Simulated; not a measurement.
The lowest calculated structure of SnSe and denser ones, each relaxed at zero pressure. Level of theory: r2SCAN (plane waves to 500 eV, PAW, scalar-relativistic).

| structure | E − E(first row) (eV/atom) | V (Å³/atom) |
|---|---|---|
| Pnma, oP8, AFLOW prototype AB_oP8_62_c_c (B29, as in SnS) | 0 | 28.30 |
| I2₁3, cI16, AFLOW prototype AB_cI16_199_a_a (B_a) | 0.303 | 26.94 |
| P4/mmm, tP2 | 0.28 | 26.18 |

Q: Estimate from H = E + PV, with the volumes held at these values, the pressure at which each denser structure becomes favourable. Which of these comes first?

A: The enthalpies cross at P = ΔE / (−ΔV); 1 eV/Å³ is 160.2 GPa.
- P4/mmm, tP2: 0.28 / (28.30 − 26.18) × 160.2 ≈ 21 GPa
- I2₁3, cI16, AFLOW prototype AB_cI16_199_a_a (B_a): 0.303 / (28.30 − 26.94) × 160.2 ≈ 36 GPa (too high for this estimate to mean much)

First among these: P4/mmm, tP2, near 21 GPa. This leaves out the compression of both phases, so the common tangent of the full E(V) curves can lie elsewhere, the more so the higher the pressure; energy differences of these cells are good to about 0.01 eV/atom.

1 run with a doubtful electronic state, a coarser numerical grid, an end not at rest or a source that can't be used is left out. 1 generated cell of layers, chains or molecules, poorly bound without dispersion, is left out. Each run could gain symmetry but not lose that of its start, so entries can be saddle points. From databases, or of a type measured for this composition: Pnma, oP8, AFLOW prototype AB_oP8_62_c_c (B29, as in SnS); the others are generated cells (placed on structure types, drawn at random, substituted or restacked) that were not matched to a known phase here. Static energies at zero pressure. No spin polarisation in the result.
